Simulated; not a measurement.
Input, command and steps of a relaxation.

```yaml
crystal:
  lattice:
    - [2.6140012291, 1.5091943133, 8.7372563064]
    - [-2.6140012291, 1.5091943133, 8.7372563064]
    - [0.0, -3.0183886266, 8.7372563064]
  atoms:
    - { symbol: Te, position: [0.5, 0.5, 0.5] }
    - { symbol: Pb, position: [0.6955547905, 0.6955547905, 0.6955547905] }
    - { symbol: Pb, position: [0.3044452095, 0.3044452095, 0.3044452095] }
    - { symbol: S, position: [0.0, 0.0, 0.0] }
    - { symbol: K, position: [0.1164032894, 0.1164032894, 0.1164032894] }
    - { symbol: K, position: [0.8835967106, 0.8835967106, 0.8835967106] }
basis:
  ecutwfc: 420
kpoints:
  mp_grid: { grid: [6, 6, 6] }
hamiltonian:
  xc: pbe
  dispersion: d3bj
scf:
  occupations: { method: gaussian, width: 0.1 }
output:
  forces: true
  stress: true
  eigenvalues: true
relax:
  adjacent_minimum: "off"
  f_tol: 0.025
  max_steps: 70
  cell: { stress_tol: 0.12 }
```

```bash
dft run input.yaml --threads 2 --pin off --max-ram 5120MiB --backend cpu --events-out ev --progress --plain --runs-dir out
```

Level of theory: DFT PBE+D3(BJ), scalar-relativistic, plane waves, PAW.

Of 3 frames 3 are shown, positions in Å and forces in eV/Å; the SCF threshold varies from step to step. Steps run on the plane waves of an earlier cell, with a Pulay correction in the pressure. The basis is chosen afresh for the last frame, the zero of the energies, and can be on the way; energy and pressure step there, also at an unchanged geometry.

```xyz
6
Lattice="2.6140 1.5092 8.7373 -2.6140 1.5092 8.7373 0.0000 -3.0184 8.7373" Properties=species:S:1:pos:R:3:forces:R:3 pbc="T T T" step=1 free_energy_over_end_meV_per_atom=0.05 pressure_GPa=0.07
Te    0.0000    0.0000   13.1059    0.0000    0.0000    0.0000
Pb    0.0000    0.0000   18.2317    0.0000    0.0000    0.0010
Pb    0.0000    0.0000    7.9800    0.0000    0.0000   -0.0010
S     0.0000    0.0000    0.0000    0.0000    0.0000    0.0000
K     0.0000    0.0000    3.0511    0.0000    0.0000    0.0100
K     0.0000    0.0000   23.1606    0.0000    0.0000   -0.0100
6
Lattice="2.6145 1.5095 8.7555 -2.6145 1.5095 8.7555 0.0000 -3.0190 8.7555" Properties=species:S:1:pos:R:3:forces:R:3 pbc="T T T" step=2 free_energy_over_end_meV_per_atom=0.01 pressure_GPa=0.02
Te    0.0000    0.0000   13.1332    0.0000    0.0000    0.0000
Pb    0.0000    0.0000   18.2693    0.0000    0.0000   -0.0020
Pb    0.0000    0.0000    7.9971    0.0000    0.0000    0.0020
S     0.0000    0.0000    0.0000    0.0000    0.0000    0.0000
K     0.0000    0.0000    3.0568    0.0000    0.0000    0.0060
K     0.0000    0.0000   23.2097    0.0000    0.0000   -0.0060
6
Lattice="2.6145 1.5095 8.7555 -2.6145 1.5095 8.7555 0.0000 -3.0190 8.7555" Properties=species:S:1:pos:R:3:forces:R:3 pbc="T T T" step=3 free_energy_over_end_meV_per_atom=0.00 pressure_GPa=0.02
Te    0.0000    0.0000   13.1332    0.0000    0.0000    0.0000
Pb    0.0000    0.0000   18.2693    0.0000    0.0000   -0.0020
Pb    0.0000    0.0000    7.9971    0.0000    0.0000    0.0020
S     0.0000    0.0000    0.0000    0.0000    0.0000    0.0000
K     0.0000    0.0000    3.0568    0.0000    0.0000    0.0060
K     0.0000    0.0000   23.2097    0.0000    0.0000   -0.0060
```

It took 21 s on 2 threads of Arm Neoverse V2 (shared host), peak memory 0.62 GiB.

Spin–orbit coupling is left out, which can shift energies with elements as heavy as these.